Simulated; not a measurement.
## PaH2 (fluorite structure)

Method: PBE+U (U_eff = 3 eV on Pa 5f), scalar-relativistic; collinear spin; PAW, 420 eV, 10×10×10 k-mesh, Gaussian smearing of 0.05 eV. The datasets are the program's generated set soft_2.

```xyz
3
Lattice="0.0000 2.6898 2.6898 2.6898 0.0000 2.6898 2.6898 2.6898 0.0000" Properties=species:S:1:pos:R:3 pbc="T T T"
Pa    0.0000    0.0000    0.0000
H     1.3449    1.3449    1.3449
H     4.0348    4.0348    4.0348
```

This is a trial structure made by placing the elements on a prototype's sites, so it needn't be the stable form.

Magnetic state: ferromagnetic, site spin moments Pa 0.81 μB.

The cell has space group Fm-3m (read at 0.01 Å). In it the stress is 0.17, -0.35, 0.17, 0.00, 0.00, 0.00 GPa, so the shape isn't fully relaxed, and the largest force component 0.000 eV/Å. Each change below starts from this cell, without further relaxation. Stress is in GPa, positive in compression, in the order xx, yy, zz, yz, xz, xy; energies are counted from the cell above and are free energies with the smearing's entropy, which match forces and stress in a metal.

Q: One atom was moved along a Cartesian axis, and these forces appeared. Which atom, and about how far?
| atom | Fx (eV/Å) | Fy | Fz |
| --- | --- | --- | --- |
| Pa1 | 0.000 | 0.000 | -0.131 |
| H2 | 0.000 | 0.000 | 0.065 |
| H3 | 0.000 | 0.000 | 0.065 |

A: Atom 1 (Pa) is moved by 0.02 Å along z; the energy changes by 1.3 meV per cell.

Q: What stress follows from an engineering strain of -2 % in xy, atoms carried along?

A: 0.25, -0.31, 0.16, 0.00, 0.00, 0.30 GPa; the energy changes by 0.3 meV per cell.
| atom | Fx (eV/Å) | Fy | Fz |
| --- | --- | --- | --- |
| Pa1 | 0.000 | 0.000 | 0.000 |
| H2 | 0.000 | 0.000 | 0.078 |
| H3 | 0.000 | 0.000 | -0.078 |
The change of the stress over the strain gives a clamped-atom stiffness of about 14.9 GPa for this component.

Q: All atoms and the cell are disturbed at random:
```
CELL_PARAMETERS angstrom
-0.00041 2.67683 2.70140
2.68335 -0.00730 2.70829
2.69462 2.69499 -0.01857
ATOMIC_POSITIONS crystal
Pa 0.99563 0.99691 0.00951
H 0.24884 0.26322 0.23506
H 0.75553 0.73987 0.75543
```
Give the energy change, the stress and the forces.

A: 13.9 meV per cell; stress -0.65, -1.23, -0.27, -0.29, 1.00, -0.65 GPa.
```tsv
atom	Fx (eV/Å)	Fy	Fz
Pa1	-0.130	-0.116	0.170
H2	0.063	0.202	-0.177
H3	0.067	-0.086	0.007
```

Open d and f shells can converge to several self-consistent states; this is the one that the run reached. For elements this heavy, spin–orbit coupling would shift levels and gaps; it isn't included here. The order of the orbitals lowers the symmetry, along an axis that is one of several equivalent ones. Site moments are of spin, integrated over atomic spheres. A U this large suits insulating oxides and halides; in metallic or weakly ionic compounds it tends to overlocalise the f shell and to swell the cell, often by several per cent. Moments, order and f weight that it makes in a metal aren't predictions.

Timing: 4 timed runs behind this (inputs of 3 atoms) took 23 s to 1.8 min of wall time each, on 2 threads of Arm Neoverse V1. Launch command: `dft run input.yaml --threads 2 --pin off --max-ram 3072MiB --backend cpu --events-out ev --progress --plain --runs-dir out`. The hosts were shared, so the times are rough. The program was a development build.
